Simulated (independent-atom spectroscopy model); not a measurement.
## X-ray reflectivity of IrO₂ / MoSe₂ / GaN

Model calculation of the specular X-ray reflectivity by Parratt recursion with Névot-Croce roughness and Henke factors; no beam divergence or background; θ is the grazing angle of incidence, not 2θ. Photon energy 8047.8 eV; layers from the top.

| layer | density (g/cm³) | thickness (nm) | roughness of its top (nm) |
| --- | --- | --- | --- |
| IrO₂ | 10.34 | 4.35 | 0.95 |
| MoSe₂ | 6.08 | 17.3 | 0.98 |
| GaN | 6.15 | substrate | 0.38 |

| θ (°) | log₁₀ R |
| --- | --- |
| 0.1 | -0.02 |
| 0.15 | -0.03 |
| 0.2 | -0.04 |
| 0.25 | -0.06 |
| 0.3 | -0.10 |
| 0.35 | -0.39 |
| 0.4 | -0.65 |
| 0.45 | -0.90 |
| 0.5 | -1.08 |
| 0.55 | -1.30 |
| 0.6 | -1.53 |
| 0.65 | -1.73 |
| 0.7 | -1.94 |
| 0.75 | -2.21 |
| 0.8 | -2.48 |
| 0.85 | -2.71 |
| 0.9 | -2.98 |
| 0.95 | -3.35 |
| 1 | -3.65 |
| 1.05 | -3.83 |
| 1.1 | -4.09 |
| 1.15 | -4.35 |
| 1.2 | -4.30 |
| 1.25 | -4.30 |
| 1.3 | -4.47 |
| 1.35 | -4.61 |
| 1.4 | -4.60 |
| 1.45 | -4.66 |
| 1.5 | -4.90 |
| 1.55 | -5.16 |
| 1.6 | -5.22 |
| 1.65 | -5.30 |
| 1.7 | -5.61 |
| 1.75 | -6.11 |
| 1.8 | -6.16 |
| 1.85 | -6.15 |
| 1.9 | -6.54 |
| 1.95 | -7.70 |
| 2 | -7.14 |
| 2.05 | -6.95 |
| 2.1 | -7.43 |
| 2.15 | -8.90 |
| 2.2 | -7.50 |
| 2.25 | -7.40 |
| 2.3 | -7.89 |
| 2.35 | -8.67 |
| 2.4 | -7.89 |
| 2.45 | -7.80 |
| 2.5 | -8.14 |
| 2.55 | -8.59 |
| 2.6 | -8.32 |
| 2.65 | -8.22 |
| 2.7 | -8.40 |
| 2.75 | -8.63 |
| 2.8 | -8.61 |
| 2.85 | -8.59 |
| 2.9 | -8.70 |
| 2.95 | -8.82 |
| 3 | -8.86 |
| 3.05 | -8.90 |

The reflectivity stays below one half from 0.35° on. Away from its ends the grid shows 6 minima deeper than 0.02 in log₁₀ R, and log₁₀ R is -8.9 at 3.05°.
